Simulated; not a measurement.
A run. Input:

Input:
```yaml
crystal:
  lattice:
    - [0.0, 3.31661, 3.31661]
    - [3.31661, 0.0, 3.31661]
    - [3.31661, 3.31661, 0.0]
  atoms:
    - { symbol: In, position: [0.0, 0.0, 0.0] }
    - { symbol: Sb, position: [0.25, 0.25, 0.25] }
kpoints:
  mp_grid: { grid: [11, 11, 11] }
basis: { xc_grid: 2 }
hamiltonian:
  xc: pbe
  pseudopotentials: { kind: paw }
scf:
  occupations: { method: gaussian, width: 0.05 }
relax:
  f_tol: 0.01
  max_steps: 60
  cell: { stress_tol: 0.004 }
output: { eigenvalues: true }
```

Output (shortened):

```
Pseudopotential: In, paw, valence charge 13
Pseudopotential: Sb, paw, valence charge 15
Functional definition: PBE
Crystal: 2 atoms, lattice volume = 72.965 Å³
Basis set: ecut = 420 eV, 1411 PW (Γ), exchange–correlation on 64×64×64 points (8 copies of the dense FFT grid, shifted against one another)
Bands: 18, of which v1, the nominal top of the filled ones, is band 14 counted from 1 (13 counted from 0)
Symmetry: 24 space group operations
Space group: F-43m (ITA 216), of the structure as read, at distance tolerance 4.2e-5 Å
k-points: 56 of 1331 (time reversal used)
SCF iter   1: F=—  HF=-12082.590074 eV  |F-HF|=—  |Δ(HF+E_count)|=         —  Δρ=1.66e-3  dr2=4.97e-3  ethr=1.77e-3  ⟨swp⟩=6.2  Hψ=5282  notcnv=0
preconditioner: auto → none
SCF iter   2: F=—  HF=-12082.587447 eV  |F-HF|=—  |Δ(HF+E_count)|=   2.63e-3  Δρ=7.79e-4  dr2=5.47e-4  ethr=1.78e-5  ⟨swp⟩=2.0  Hψ=2184  notcnv=0
SCF iter   3: F=—  HF=-12082.587511 eV  |F-HF|=—  |Δ(HF+E_count)|=   6.37e-5  Δρ=2.35e-4  dr2=6.17e-5  ethr=1.95e-6  ⟨swp⟩=2.0  Hψ=1507  notcnv=0
SCF iter   4: F=—  HF=-12082.587601 eV  |F-HF|=—  |Δ(HF+E_count)|=   9.04e-5  Δρ=8.50e-5  dr2=5.03e-6  ethr=2.20e-7  ⟨swp⟩=2.0  Hψ=1233  notcnv=0
SCF iter   5: F=—  HF=-12082.587617 eV  |F-HF|=—  |Δ(HF+E_count)|=   1.62e-5  Δρ=3.52e-5  dr2=5.91e-7  ethr=1.80e-8  ⟨swp⟩=2.3  Hψ=1705  notcnv=0
SCF iter   6: F=—  HF=-12082.587617 eV  |F-HF|=—  |Δ(HF+E_count)|=   2.55e-7  Δρ=1.57e-5  dr2=1.14e-7  ethr=3.57e-10  ⟨swp⟩=6.5  Hψ=4608  notcnv=0
SCF iter   7: F=-12082.587617 eV  HF=-12082.587617 eV  |F-HF|=1.47e-9  |Δ(HF+E_count)|=   7.55e-9  Δρ=2.17e-6  dr2=2.25e-9  ethr=3.57e-10  ⟨swp⟩=5.0  Hψ=4083  notcnv=0
SCF 1 converged in 7 iterations: F = -12082.587617 eV  dr2 = 2.25e-9
relax step   1: F+E_penalty+E_count = -12082.58761714 eV  Δ(F+E_penalty+E_count) = +0.000e0 eV  max|allowed force component| = 1.712e-16 eV/Å  Δτ_max = 0.0000 Å  P = +0.030 GPa  Ω = 72.965 Å³  (7 SCF iters, dr2 threshold 1.00e-7 eV, accepted)
Crystal: 2 atoms, lattice volume = 73.046 Å³
iter 1 solved again at ethr=7.44e-9 eV; its pass at ethr=3.10e-3 eV (dr2=2.08e-6 eV) is discarded
SCF iter   1: F=—  HF=-12082.587607 eV  |F-HF|=—  |Δ(HF+E_count)|=         —  Δρ=2.57e-5  dr2=5.79e-7  ethr=7.44e-9  ⟨swp⟩=3.1  Hψ=6198  notcnv=0
preconditioner: auto → none
SCF iter   2: F=—  HF=-12082.587607 eV  |F-HF|=—  |Δ(HF+E_count)|=   1.97e-7  Δρ=1.28e-5  dr2=1.22e-7  ethr=2.07e-9  ⟨swp⟩=1.8  Hψ=1107  notcnv=0
SCF iter   3: F=—  HF=-12082.587607 eV  |F-HF|=—  |Δ(HF+E_count)|=   5.93e-8  Δρ=3.44e-6  dr2=1.57e-8  ethr=4.35e-10  ⟨swp⟩=2.9  Hψ=1775  notcnv=0
SCF iter   4: F=-12082.587607 eV  HF=-12082.587607 eV  |F-HF|=4.18e-10  |Δ(HF+E_count)|=   4.12e-9  Δρ=9.14e-7  dr2=4.14e-10  ethr=8.30e-12  ⟨swp⟩=3.8  Hψ=4186  notcnv=0
SCF 2 converged in 4 iterations: F = -12082.587607 eV  dr2 = 4.14e-10
relax step   2: F+E_penalty+E_count = -12082.58760716 eV  Δ(F+E_penalty+E_count) = +9.977e-6 eV  max|allowed force component| = 5.782e-17 eV/Å  Δτ_max = 0.0000 Å  P = -0.010 GPa  Ω = 73.046 Å³  energy of the carried Pulay correction = -1.510e-5 eV  (4 SCF …
Crystal: 2 atoms, lattice volume = 73.025 Å³
iter 1 solved again at ethr=4.87e-10 eV; its pass at ethr=3.10e-3 eV (dr2=1.36e-7 eV) is discarded
SCF iter   1: F=—  HF=-12082.587611 eV  |F-HF|=—  |Δ(HF+E_count)|=         —  Δρ=6.27e-6  dr2=3.49e-8  ethr=4.87e-10  ⟨swp⟩=3.1  Hψ=6193  notcnv=0
preconditioner: auto → none
SCF iter   2: F=—  HF=-12082.587612 eV  |F-HF|=—  |Δ(HF+E_count)|=   1.39e-7  Δρ=2.98e-6  dr2=6.59e-9  ethr=1.25e-10  ⟨swp⟩=1.6  Hψ=1265  notcnv=0
SCF iter   3: F=—  HF=-12082.587612 eV  |F-HF|=—  |Δ(HF+E_count)|=   1.83e-9  Δρ=8.06e-7  dr2=8.40e-10  ethr=2.36e-11  ⟨swp⟩=3.0  Hψ=1793  notcnv=0
SCF iter   4: F=-12082.587612 eV  HF=-12082.587612 eV  |F-HF|=1.64e-11  |Δ(HF+E_count)|=  2.16e-10  Δρ=2.29e-7  dr2=2.21e-11  ethr=1.00e-12  ⟨swp⟩=5.0  Hψ=3514  notcnv=0
SCF 3 converged in 4 iterations: F = -12082.587612 eV  dr2 = 2.21e-11
relax step   3: F+E_penalty+E_count = -12082.58761159 eV  Δ(F+E_penalty+E_count) = -4.429e-6 eV  max|allowed force component| = 2.082e-17 eV/Å  Δτ_max = 0.0000 Å  P = +0.000 GPa  Ω = 73.025 Å³  energy of the carried Pulay correction = -1.131e-5 eV  (4 SCF …
Crystal: 2 atoms, lattice volume = 73.025 Å³
iter 1 solved again at ethr=6.16e-7 eV; its pass at ethr=3.10e-3 eV (dr2=1.73e-4 eV) is discarded
SCF iter   1: F=—  HF=-12082.587624 eV  |F-HF|=—  |Δ(HF+E_count)|=         —  Δρ=2.36e-6  dr2=2.95e-9  ethr=6.16e-7  ⟨swp⟩=3.1  Hψ=7903  notcnv=0
preconditioner: auto → none
SCF iter   2: F=—  HF=-12082.587626 eV  |F-HF|=—  |Δ(HF+E_count)|=   1.36e-6  Δρ=1.53e-6  dr2=3.32e-9  ethr=1.05e-11  ⟨swp⟩=3.9  Hψ=2688  notcnv=0
SCF iter   3: F=—  HF=-12082.587626 eV  |F-HF|=—  |Δ(HF+E_count)|=  9.50e-10  Δρ=7.74e-7  dr2=5.90e-10  ethr=1.05e-11  ⟨swp⟩=2.4  Hψ=1531  notcnv=0
SCF iter   4: F=—  HF=-12082.587626 eV  |F-HF|=—  |Δ(HF+E_count)|=  7.64e-11  Δρ=1.53e-7  dr2=9.18e-12  ethr=2.11e-12  ⟨swp⟩=3.0  Hψ=1547  notcnv=0
SCF iter   5: F=—  HF=-12082.587626 eV  |F-HF|=—  |Δ(HF+E_count)|=  5.46e-12  Δρ=9.08e-8  dr2=8.41e-12  ethr=3.28e-14 (applied; sched 1.00e-12)  ⟨swp⟩=3.0  Hψ=1544  notcnv=0
SCF iter   6: F=—  HF=-12082.587626 eV  |F-HF|=—  |Δ(HF+E_count)|=  1.82e-12  Δρ=4.19e-8  dr2=2.06e-12  ethr=3.00e-14 (applied; sched 1.00e-12)  ⟨swp⟩=2.0  Hψ=1504  notcnv=0
SCF iter   7: F=—  HF=-12082.587626 eV  |F-HF|=—  |Δ(HF+E_count)|=    0.00e0  Δρ=1.85e-8  dr2=3.52e-13  ethr=7.36e-15 (applied; sched 1.00e-12)  ⟨swp⟩=1.2  Hψ=1034  notcnv=0
SCF iter   8: F=-12082.587626 eV  HF=-12082.587626 eV  |F-HF|=3.64e-12  |Δ(HF+E_count)|=  1.82e-12  Δρ=7.51e-9  dr2=5.58e-14  ethr=1.00e-12  ⟨swp⟩=4.6  Hψ=3052  notcnv=0
SCF 4 converged in 8 iterations: F = -12082.587626 eV  dr2 = 5.58e-14
relax step   4: F+E_penalty+E_count = -12082.58762578 eV  Δ(F+E_penalty+E_count) = -1.419e-5 eV  max|allowed force component| = 5.782e-17 eV/Å  Δτ_max = 0.0000 Å  P =  0.000 GPa  Ω = 73.025 Å³  stress off target by 1.04e-4 GPa  SCF on the basis re-selected at …
basis re-selected at this cell: Δ(F+E_penalty+E_count) = -1.419e-5 eV, ΔP =  0.000 GPa vs the last step
the relaxation is at rest under the 24 symmetry operations that the run kept from its start: a minimum is not shown …
SCF converged after 8 iterations
Stability not checked: this state was not tested for a lower state beside it, because too few of the mixer's solves of this state at the end of the SCF gave a …
Free energy (F): -12082.587626 eV
Harris-Foulkes:  -12082.587626 eV  (|F-HF|=3.64e-12)
Internal energy: -12082.587567 eV  (E = F + TS)
E sigma→0 (E₀):  -12082.587596 eV
Entropy (-TS):   -0.000059 eV (-0.030 meV/atom)
Fermi energy:    6.521723 eV
--- Per-component energies (eV) ---
  E_band       = -281.196853
  E_kinetic    = 449.098205
  E_local      = -3289.423896  (includes V_loc(G=0)·N_el)
  E_nonlocal   = 729.682248
  E_hartree    = 1411.749114
  E_xc         = -353.020333
  E_vxc        = -194.579634  (∫ρ·V_xc dr)
  E_paw        = -8731.099609  (= ΣΔE_a)
  E_vpaw       = -799.472028  (= ΣTr[D̂ρ^β])
  E_aug_tail   = 0.000024  (compensation charges beyond the density's cutoff)
  E_ewald      = -2299.573320
  E_smearing   = -0.000059  (= −TS)
  E_closure    = 0.000000  (closes the sum)
  Σ components = -12082.587626   (vs F -12082.587626, Δ=0.00e0)
  [band-id]    e_kinetic+e_local+e_nonlocal+2·e_hartree+e_vxc+e_vpaw+e_augmentation_tail = -281.196853   (vs E_band -281.196853, Δ=-4.34e-7)
--- Forces (eV/Å), atoms counted from 1 ---
  atom   1  In     0.00000000     0.00000000     0.00000000
  atom   2  Sb     0.00000000     0.00000000     0.00000000
  max |Σ_I F_I| component: 3.47e-17 eV/Å
--- Stress (GPa, compression-positive) ---
       -0.000104       0.000000       0.000000
        0.000000      -0.000104       0.000000
        0.000000       0.000000      -0.000104
  P = ⅓ Tr σ = -0.0001 GPa (-0.001 kbar)
--- Band table (eV; the first three rows and the last of 56) ---
  k-point 0: bands = ["-21.9661", "-21.9661", "-21.9661", "-21.9540", "-21.9540", "-7.9548", "-7.9548", "-7.9548", "-7.8883", "-7.8883", "-3.7821", "5.9143", "6.5062", "6.5062", "6.5062", "9.4817", "9.4817", "9.4817"]
  k-point 1: bands = ["-21.9661", "-21.9661", "-21.9661", "-21.9540", "-21.9540", "-7.9576", "-7.9534", "-7.9534", "-7.8885", "-7.8885", "-3.7144", "5.0239", "6.4036", "6.4036", "7.0820", "9.6102", "9.6293", "9.6293"]
  k-point 2: bands = ["-21.9661", "-21.9659", "-21.9659", "-21.9539", "-21.9539", "-7.9653", "-7.9498", "-7.9498", "-7.8886", "-7.8886", "-3.5185", "3.8421", "6.1685", "6.1685", "7.3049", "9.9520", "9.9520", "10.2437"]
  k-point 55: bands = ["-21.9661", "-21.9657", "-21.9646", "-21.9539", "-21.9532", "-8.0063", "-7.9314", "-7.9232", "-7.8951", "-7.8871", "-2.0666", "1.0107", "3.8167", "4.2729", "9.4231", "10.4015", "10.9477", "11.6456"]
--- Relaxed structure (3 steps of the walk, 3 accepted, 1 SCFs on fresh bases) ---
  F+E_penalty+E_count = -12082.58762578 eV   max|allowed force component| = 5.782e-17 eV/Å   (the final SCF, on the basis selected at the relaxed cell)
  cell:  # Å, volume = 73.0254 Å³
    - [0.0, 3.3175278986008565, 3.3175278986008565]
    - [3.3175278986008565, 0.0, 3.3175278986008565]
    - [3.3175278986008565, 3.3175278986008565, 0.0]
  atoms:
    - { symbol: In, position: [0.0, 0.0, 0.0] }
    - { symbol: Sb, position: [0.25, 0.25, 0.25] }
```

Cost: around 24 core-seconds (rough) on shared cores.

Symmetry was held in the PBE relaxation. Spin–orbit coupling is left out wherever it is not named.

Potentials: the later of the program's two PAW sets.

The program is a plane-wave DFT code.
